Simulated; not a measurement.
Sb (A7 (α-As type), R-3m) at seven volumes, LDA (plane waves, PAW), shape and atoms relaxed at each. One row is withheld.

| V (Å³/atom) | P (GPa) |
|---|---|
| 26.565 | 5.60 |
| 27.441 | 3.35 |
| 28.316 | 1.54 |
| 29.192 | 0.00 |
| 30.068 | -1.27 |
| 30.944 | ? |
| 31.819 | -3.02 |

Task: Fit the shown pressures and predict the withheld one.

Result: P = (3/2)B₀(x^(7/2) − x^(5/2))[1 + (3/4)(B′ − 4)(x − 1)] with x = (V₀/V)^(2/3). Least squares on the six rows gives V₀ = 29.192 Å³/atom, B₀ = 45.3 GPa, B′ = 5.80. At V = 30.944, x = 0.9619 and P = -2.23 GPa. The run itself gave -2.25 GPa.

Symmetry was held in the LDA relaxation; of distortions, only those at the zone centre were tested. Spin–orbit coupling is left out wherever it is not named.

Potentials: the earlier of the program's two PAW sets. The files were generated under PBE; for other functionals the program regenerates the frozen cores, and for LDA and PBEsol the local potential too.
